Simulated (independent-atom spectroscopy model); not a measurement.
## Microprobe k-ratios of LiMn₇O₁₂

Material: LiMn₇O₁₂, density 4.724 g/cm³ (from a DFT-relaxed cell). k-ratios are calculated against notional pure-element standards by Monte Carlo with 8000 tracks; absorption is included, secondary fluorescence is not, and H to Be give no line. Absorption of lines under 1 keV comes from tables that are poor there, so their k-ratios are uncertain by tens of per cent; lines near an edge of the matrix are ill-defined too.

Beam 10 keV at normal incidence, take-off angle 40°.

```
 line  mass share (%)  k-ratio  k / mass fraction  escaping fraction  mean depth (nm)
Mn Kα            65.9    0.587               0.89               1.00              100
 O Kα            32.9    0.327               0.99               0.70              200
```

Run: 0.48 s of CPU time on 1 thread of Intel(R) Xeon(R) Processor @ 2.60GHz (shared host), peak memory 0.87 GiB. The time includes the standards where they had not yet been cached.
